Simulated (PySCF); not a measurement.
ClHg (SMILES [Cl][Hg], multiplicity 2): values from several kinds of calculation

```tsv
quantity	value	level	conditions
dipole moment	3.05 D	B3LYP/def2-TZVPD, PySCF	[1]
dipole moment	3.11 D	CAM-B3LYP/def2-TZVPD, PySCF	[2]
dipole moment	3.52 D	M06-2X/def2-TZVPD, PySCF	[1]
dipole moment	2.87 D	PBE/def2-TZVPD, PySCF	[1]
dipole moment	3.03 D	PBE0/def2-TZVPD, PySCF	[2]
mean static polarisability	53.7 bohr³	B3LYP/def2-TZVPD, PySCF	[1]
mean static polarisability	52.5 bohr³	CAM-B3LYP/def2-TZVPD, PySCF	[2]
mean static polarisability	53.2 bohr³	M06-2X/def2-TZVPD, PySCF	[1]
mean static polarisability	53.3 bohr³	PBE/def2-TZVPD, PySCF	[1]
mean static polarisability	52.1 bohr³	PBE0/def2-TZVPD, PySCF	[2]
```

[1] gas phase, geometry B3LYP-D3(BJ)/def2-TZVPD. [2] gas phase, geometry PBE0-D3(BJ)/def2-TZVPD.

Each value carries the errors of the level beside it; levels differ from row to row.
